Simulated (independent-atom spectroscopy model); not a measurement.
X-ray reflectivity of SiC / Si₃N₄ / SiO₂ / MgO

Calculated: specular X-ray reflectivity by Parratt recursion with Névot-Croce roughness and Henke factors; no beam divergence or background; θ is the grazing angle of incidence, not 2θ. Photon energy 6930.3 eV; layers from the top.

```
layer  density (g/cm³)  thickness (nm)  roughness of its top (nm)
  SiC             2.94            15.5                       0.15
Si₃N₄             2.72            16.9                        0.4
 SiO₂             2.17            10.8                       0.45
  MgO             3.58       substrate                       0.39
```

```tsv
θ (°)	log₁₀ R
0.08	-0.01
0.11	-0.01
0.14	-0.01
0.17	-0.01
0.2	-0.02
0.23	-0.02
0.26	-0.04
0.29	-0.36
0.32	-0.48
0.35	-0.69
0.38	-0.92
0.41	-2.71
0.44	-1.49
0.47	-1.65
0.5	-2.38
0.53	-1.94
0.56	-1.98
0.59	-2.60
0.62	-2.34
0.65	-2.15
0.68	-2.55
0.71	-3.59
0.74	-2.55
0.77	-2.45
0.8	-2.95
0.83	-3.46
0.86	-2.79
0.89	-2.78
0.92	-3.23
0.95	-3.41
0.98	-3.12
1.01	-3.32
1.04	-3.85
1.07	-3.37
1.1	-3.19
1.13	-3.53
1.16	-4.15
1.19	-3.44
1.22	-3.27
1.25	-3.59
1.28	-4.39
1.31	-3.80
1.34	-3.61
1.37	-3.91
1.4	-4.27
1.43	-3.88
1.46	-3.84
1.49	-4.19
1.52	-4.17
1.55	-3.85
```

The reflectivity stays below one half from 0.29° on. Away from its ends the grid shows 11 minima deeper than 0.02 in log₁₀ R, and log₁₀ R is -3.8 at 1.55°. Above the critical angle this step would barely resolve the fastest fringes.
